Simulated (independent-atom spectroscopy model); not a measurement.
**Photoelectron survey of CeSi₃Ir**

Material: CeSi₃Ir, density 7.829 g/cm³ (from a DFT-relaxed cell). Simulated survey. Each area is atoms × Dirac-Hartree-Slater cross section × dipole angular factor (unpolarised light) × TPP-2M mean free path, with flat transmission and tabulated elemental binding energies, so there are no chemical shifts. The TPP-2M gap parameter is set to 0, which shortens the paths if the solid is an insulator. Listed are full shells bound by more than 14 eV, with kinetic energy above 150 eV and area above 1 % of the strongest (a doublet is listed only if both partners pass the cuts on binding and kinetic energy, and then whole if its stronger partner passes 1 %); Auger lines and the 2s levels of N, O and F are left out, and shallow levels are bands in real solids.

Conditions: photon energy 1486.7 eV, 54.7° between source and analyser.

| binding energy (eV) | assignment | relative intensity |
| --- | --- | --- |
| 17.0 | Ce 5p3/2 | 3.1 |
| 19.8 | Ce 5p1/2 | 1.6 |
| 37.8 | Ce 5s | 1.6 |
| 48.0 | Ir 5p3/2 | 6.3 |
| 60.8 | Ir 4f7/2 | 48.8 |
| 63.0 | Ir 5p1/2 | 2.7 |
| 63.8 | Ir 4f5/2 | 38.4 |
| 95.2 | Ir 5s | 2.7 |
| 99.2 | Si 2p3/2 | 10.0 |
| 99.8 | Si 2p1/2 | 5.1 |
| 109.0 | Ce 4d | 43.3 |
| 149.7 | Si 2s | 17.4 |
| 206.5 | Ce 4p3/2 | 17.7 |
| 223.2 | Ce 4p1/2 | 8.5 |
| 291.0 | Ce 4s | 6.9 |
| 296.3 | Ir 4d5/2 | 60.2 |
| 311.9 | Ir 4d3/2 | 41.0 |
| 495.8 | Ir 4p3/2 | 27.3 |
| 577.8 | Ir 4p1/2 | 9.7 |
| 691.1 | Ir 4s | 7.9 |
| 883.8 | Ce 3d5/2 | 100.0 |
| 902.4 | Ce 3d3/2 | 67.7 |
| 1187.0 | Ce 3p3/2 | 27.1 |
| 1274.0 | Ce 3p1/2 | 10.0 |

Question: How do the shares of the listed intensity compare with the atomic fractions?

Answer: Ce: 50.9 % of the intensity, 20.0 % of the atoms; Ir: 43.4 % of the intensity, 20.0 % of the atoms; Si: 5.8 % of the intensity, 60.0 % of the atoms. Subshell cross sections and mean free paths differ from peak to peak.
